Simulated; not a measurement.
SrZrO3:
```
CELL_PARAMETERS angstrom
      2.90285     1.67596     4.70832
     -2.90285     1.67596     4.70832
      0.00000    -3.35192     4.70832
ATOMIC_POSITIONS crystal
  Sr 0.26686 0.26686 0.26686
  Sr 0.76686 0.76686 0.76686
  Zr 0.01158 0.01158 0.01158
  Zr 0.51158 0.51158 0.51158
  O  0.75313 0.18926 0.32946
  O  0.32946 0.75313 0.18926
  O  0.18926 0.32946 0.75313
  O  0.82946 0.68926 0.25313
  O  0.25313 0.82946 0.68926
  O  0.68926 0.25313 0.82946
```

Relaxed with PBEsol. Special points in fractions of this cell's reciprocal vectors: Γ (0.000, 0.000, 0.000); T (0.500, 0.500, 0.500); H2 (0.749, 0.251, 0.500); H0 (0.500, -0.251, 0.251); L (0.500, 0.000, 0.000); S0 (0.376, -0.376, 0.000); S2 (0.624, 0.000, 0.376); F (0.500, 0.000, 0.500).

### Question
List the band energies nearest the valence-band maximum at these points for PBEsol with spin–orbit coupling in a plane-wave PAW code.

### Answer
In eV from the valence-band maximum; about four levels below and three above (degenerate sets whole), none deeper than 8.9 eV; points with the same levels are listed once.

```tsv
k	below	above
Γ	-0.19 -0.19 -0.06 -0.06	3.74 3.74 3.81 3.81
T	-0.54 -0.54 -0.54 -0.54	5.37 5.37 5.37 5.37
H2	-0.33 -0.33 -0.32 -0.32	4.90 4.90 4.93 4.93
L	-0.30 -0.30 -0.29 -0.29	5.17 5.17 5.18 5.18
S0	-0.49 -0.47 -0.08 -0.07	4.53 4.54 5.20
F	-0.20 -0.20 0.00 0.00	4.07 4.07 5.20 5.20
```

Space group R3c. The start of the workflow was typed in or built on a structure type; neither database checked (COD, Materials Project) lists it. COD files the formula under space group No. 62, 63, 221, so this cell is another polymorph or a model. Its standing as an ambient phase is unchecked. The cell was relaxed with PBEsol under the symmetry of its start; of distortions, only those at the zone centre were tested. The run is not spin-polarised.

Potentials: the later of the program's two PAW sets.
